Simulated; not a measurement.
Rb2YAgF6 in space group Fm-3m (No. 225; Rb on 8c, Y on 4b, Ag on 4a, F on 24e) at seven volumes, r²SCAN in a plane-wave PAW code, atoms relaxed at each in a fixed cubic cell. One row is withheld.

| V (Å³/atom) | P (GPa) | gap on the k-mesh (eV) |
|---|---|---|
| 17.173 | 5.66 | 3.18 |
| 17.739 | 3.40 | 3.24 |
| 18.305 | ? | ? |
| 18.871 | -0.01 | 3.35 |
| 19.437 | -1.26 | 3.41 |
| 20.003 | -2.28 | 3.47 |
| 20.569 | -3.11 | 3.53 |

Problem. Fit the shown pressures and predict the withheld one.

Solution. P = (3/2)B₀(x^(7/2) − x^(5/2))[1 + (3/4)(B′ − 4)(x − 1)] with x = (V₀/V)^(2/3). Least squares on the six rows gives V₀ = 18.869 Å³/atom, B₀ = 46.1 GPa, B′ = 5.67. At V = 18.305, x = 1.0204 and P = 1.52 GPa. The run itself gave 1.53 GPa.

Problem. Do the same for the gap.

Solution. A parabola in y = ln(V/V₀) gives E_g = 3.35 + (1.9)y + (1)y² eV; at y = -0.0303 that is 3.29 eV. The run gave 3.30 eV.

The first step of the workflow began from a Materials Project structure, measured or hypothetical; the Crystallography Open Database copy checked does not list it. Its standing as an ambient phase is unchecked. Symmetry was held in the r²SCAN relaxation; whether a distortion lowers the energy is not shown. No spin polarisation was allowed. Spin–orbit coupling is left out wherever it is not named.

Potentials: the later of the program's two PAW sets.
